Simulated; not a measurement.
A plane-wave DFT run (scalar-relativistic PAW potentials unless the input names others): input and command.

```yaml
crystal:
  lattice:
    - [3.238601774, 0.0, 0.0]
    - [0.0, 3.238601774, 0.0]
    - [0.0, 0.0, 3.2557448862]
  atoms:
    - { symbol: Si, position: [0.5, 0.5, 0.5] }
    - { symbol: As, position: [0.0, 0.0, 0.0] }
basis:
  ecutwfc: "350 eV"
kpoints:
  mp_grid: { grid: [18, 18, 16] }
hamiltonian:
  xc: pbe
scf:
  occupations: { method: gaussian, width: 0.1 }
output:
  forces: true
  eigenvalues: true
  stress: true
```

```bash
dft run input.yaml --threads 1 --pin off --max-ram 2560MiB --backend cpu --events-out ev --progress --plain --runs-dir out
```

Abridged log:
```
Warning: basis.ecutwfc = 350 eV is below the records' recommended 420 eV, and the density's cutoff is lower with it unless basis.ecutrho_ratio is high enough to keep the records' density cutoff: compare with a run at a higher cutoff
Pseudopotentials: kind: paw
Pseudopotential: Si, paw, valence charge 4, recommended cutoff 420 eV (normal)
Pseudopotential: As, paw, valence charge 15, recommended cutoff 420 eV (normal)
Functional definition: PBE
Crystal: 2 atoms, lattice volume = 34.148 Å³
Basis set: ecut = 350 eV, 485 PW (Γ), exchange–correlation on 40×40×40 points (8 copies of the dense FFT grid, shifted against one another)
Bands: 14, of which v1, the nominal top of the filled ones, is band 10 counted from 1 (9 counted from 0)
Symmetry: 16 space group operations
Space group: P4/mmm (ITA 123), of the structure as read, at distance tolerance 3.2e-5 Å
k-points: 495 of 5184
Initial density: superposition of atomic densities (neutral atoms: chi_scale 0, normalization atom), corrected by the library's trained network
Initial wavefunctions: pseudopotential atomic-orbital guess
Functional: x = pbe(κ = 0.804, μ = 0.21951497), c = pbe(β = 0.06672455)
SCF iter   1: F=—  HF=-5490.890901 eV  |F-HF|=—  |Δ(HF+E_count)|=         —  Δρ=1.30e-3  dr2=3.76e-4  ethr=1.77e-3  ⟨swp⟩=5.5  Hψ=38016  notcnv=0
SCF iter   2: F=—  HF=-5490.890925 eV  |F-HF|=—  |Δ(HF+E_count)|=   2.45e-5  Δρ=8.70e-4  dr2=2.54e-4  ethr=1.98e-6  ⟨swp⟩=1.8  Hψ=11536  notcnv=0
SCF iter   3: F=—  HF=-5490.890983 eV  |F-HF|=—  |Δ(HF+E_count)|=   5.73e-5  Δρ=2.11e-4  dr2=1.57e-5  ethr=1.34e-6  ⟨swp⟩=2.1  Hψ=8733  notcnv=0
SCF iter   4: F=—  HF=-5490.891029 eV  |F-HF|=—  |Δ(HF+E_count)|=   4.66e-5  Δρ=5.85e-5  dr2=4.58e-7  ethr=8.24e-8  ⟨swp⟩=2.0  Hψ=11323  notcnv=0
SCF iter   5: F=-5490.891029 eV  HF=-5490.891029 eV  |F-HF|=1.59e-8  |Δ(HF+E_count)|=   1.13e-7  Δρ=1.96e-5  dr2=5.42e-8  ethr=2.41e-9  ⟨swp⟩=2.0  Hψ=9177  notcnv=0
SCF iter   6: F=-5490.891029 eV  HF=-5490.891029 eV  |F-HF|=4.18e-9  |Δ(HF+E_count)|=   3.09e-8  Δρ=2.87e-6  dr2=4.82e-9  ethr=2.85e-10  ⟨swp⟩=3.2  Hψ=27320  notcnv=0
SCF 1 converged in 6 iterations: F = -5490.891029 eV  dr2 = 4.82e-9
SCF converged after 6 iterations
Free energy (F): -5490.891029 eV
Harris-Foulkes:  -5490.891029 eV  (|F-HF|=4.18e-9)
Internal energy: -5490.886274 eV  (E = F + TS)
E sigma→0 (E₀):  -5490.888652 eV
Entropy (-TS):   -0.004755 eV (-2.378 meV/atom)
Fermi energy:    11.429472 eV
--- Forces (eV/Å), atoms counted from 1 ---
  atom   1  Si     0.00000000     0.00000000     0.00000000
  atom   2  As     0.00000000     0.00000000     0.00000000
--- Stress (GPa, compression-positive) ---
       -0.027323       0.000000       0.000000
        0.000000      -0.027323       0.000000
        0.000000       0.000000      -0.010606
  P = ⅓ Tr σ = -0.0218 GPa (-0.218 kbar)
```

Apart from outputs, empty bands and the relaxation, which only the reference makes, the input differs from a reference run on usual settings in basis.ecutwfc: 420 → "350 eV". The reference, at the same geometry, ended its own course with pressure -0.03 GPa, largest force 0.000 eV/Å, no gap on the mesh. This run converged in 6 SCF iterations with an energy at zero smearing 3.40 meV/atom above the reference's, pressure -0.02 GPa, largest force 0.000 eV/Å, no gap on the mesh. Its cutoff is looser than usual, and the result moved.

The run took 16 s on 1 thread of Intel(R) Xeon(R) Platinum 8259CL CPU @ 2.50GHz (Skylake/Cascade Lake), on a shared host, peak memory 0.49 GiB.